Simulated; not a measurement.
Sb$_{2}$Te$_{3}$:
```
CELL_PARAMETERS angstrom
      2.16888     1.25220    10.46222
     -2.16888     1.25220    10.46222
      0.00000    -2.50441    10.46222
ATOMIC_POSITIONS crystal
  Sb 0.39673 0.39673 0.39673
  Sb 0.60327 0.60327 0.60327
  Te 0.00000 0.00000 0.00000
  Te 0.21568 0.21568 0.21568
  Te 0.78432 0.78432 0.78432
```

Relaxed with PBE. Special points in fractions of this cell's reciprocal vectors: Γ (0.000, 0.000, 0.000); T (0.500, 0.500, 0.500); H2 (0.824, 0.176, 0.500); H0 (0.500, -0.176, 0.176); L (0.500, 0.000, 0.000); S0 (0.338, -0.338, 0.000); S2 (0.662, 0.000, 0.338); F (0.500, 0.000, 0.500).

Problem. List the band energies nearest the valence-band maximum at these points for plane-wave PAW PBE.

Solution. In eV from the valence-band maximum; about four levels below and three above (degenerate sets whole), none deeper than 8.9 eV; points with the same levels are listed once.

```csv
k,below,above
Γ,-1.74 -1.74 -1.03 -1.03 0.00,0.19 0.57 0.57
T,-1.16 -1.16 -1.15 -0.55,0.60 0.82 0.82
H2,-2.83 -1.85 -1.00 -0.73,1.13 1.44 2.23
L,-2.89 -2.09 -1.14 -0.62,0.51 1.11 2.33
S0,-3.05 -1.80 -1.12 -0.70,1.06 1.82 1.93
F,-2.04 -1.74 -1.46 -1.09,0.88 1.20 1.69
```

Space group R-3m. Symmetry was held in the PBE relaxation. Scalar-relativistic: spin–orbit coupling is off unless named, which matters more the heavier the elements.

Potentials: the later of the program's two PAW sets.
